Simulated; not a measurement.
TePt (CsCl type, Pm-3m), PBE (plane waves, PAW), all energies at zero smearing, with the estimated change up to a 700 eV cutoff added, with one set of potentials and settings (totals compare only within such a set). Cell of 2 atoms (1 Pt, 1 Te): -19504.420 eV.

```json
[
 {"element": "Pt", "reference phase": "Fm-3m, 1 atoms in the cell", "E (eV/atom)": "-12524.7059"},
 {"element": "Te", "reference phase": "P3_221, 3 atoms in the cell", "E (eV/atom)": "-6980.0553"}
]
```

Formation energy per atom, worked out: (-19504.420 − 1×(-12524.7059) − 1×(-6980.0553))/2 = 0.171 eV/atom (16 kJ per mol of atoms), at 0 K, without zero-point energy or fitted corrections.

The start of the workflow was typed in or built on a structure type; neither database checked (COD, Materials Project) lists it. COD files the formula under space group No. 166, 194, so this cell is another polymorph or a model. Whether it is the stable phase at ambient conditions was not checked. Symmetry was held in the PBE relaxation; whether a distortion lowers the energy is not shown. The run is not spin-polarised. Its formation energy is positive at this level, so the cell may be metastable or incomplete. The references are the lowest solids computed at this level, not always the standard phases. Scalar-relativistic: spin–orbit coupling is off unless named, which matters more the heavier the elements.

Potentials: the earlier of the program's two PAW sets.
